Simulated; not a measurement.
A: hypothetical AlP (space group P6_422), a = 3.8509 Å, b = 3.8509 Å, c = 8.6903 Å, α = 90.00°, β = 90.00°, γ = 120.00°
B: hypothetical ZnSe (space group Pnma), a = 7.5304 Å, b = 4.1455 Å, c = 6.9582 Å, α = 90.00°, β = 90.00°, γ = 90.00°
C: NiGe (MnP type, space group Pnma), a = 5.407 Å, b = 3.473 Å, c = 5.847 Å, α = β = γ = 90.00°

Scan: energy against volume (even scaling of the relaxed cell, symmetry kept). One method and one kind of scan serve all of them; meshes and ranges differ. AlP was placed on the given prototype; in this space group it isn't among the measured cells at hand, so it is a hypothetical phase, unless it forms under other conditions; the measured ambient cells at hand have space group No. 216. All were relaxed with their symmetry unable to fall. NiGe is run without spin polarisation. Relaxed NiGe has the space group of a phase filed in the COD or a table of measured cells, and wasn't matched to it further. The relaxation of AlP began in P3_121 and ended in this group. ZnSe was placed on the given prototype; in this space group it isn't among the measured cells at hand, so it is a hypothetical phase, unless it forms under other conditions; the measured ambient cells at hand have space group No. 186 or 216.

### Question
Put the candidates in order of bulk modulus at fixed cell shape (fitted), lowest first, for PBE (plane waves to 420 eV, PAW, scalar-relativistic).

### Answer
B (41.4 GPa), A (91.1 GPa), C (135 GPa)

(A scan under strain: stresses follow from slopes of the energy per volume, elastic moduli from its curvatures.)
